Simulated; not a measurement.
MgSnO₃:
```
MgSnO3
1.0
    3.98580     0.00000     0.00000
    0.00000     3.98580     0.00000
    0.00000     0.00000     3.98580
Mg Sn O
1 1 3
Cartesian
  0.00000   0.00000   0.00000
  1.99290   1.99290   1.99290
  0.00000   1.99290   1.99290
  1.99290   1.99290   0.00000
  1.99290   0.00000   1.99290
```

PBEsol (plane waves, PAW) gives a gap of 0.97 eV without spin–orbit coupling, maximum at R, minimum at Γ.

Problem. What happens when spin–orbit coupling is switched on?

Solution. The gap stays essentially unchanged, to 0.97 eV; maximum at R, minimum at Γ.

Problem. Give the electron effective mass with spin–orbit coupling.

Solution. 0.22 mₑ (isotropic).

Space group Pm-3m (cubic perovskite). The cell is a constructed one: a structure type filled with these elements; neither database checked (COD, Materials Project) lists it. Its standing as an ambient phase is unchecked. The cell was relaxed with PBEsol under the symmetry of its start. At this level the phase is dynamically unstable (imaginary phonons).

Potentials: the earlier of the program's two PAW sets. The files were generated under PBE; for other functionals the program regenerates the frozen cores, and for LDA and PBEsol the local potential too.
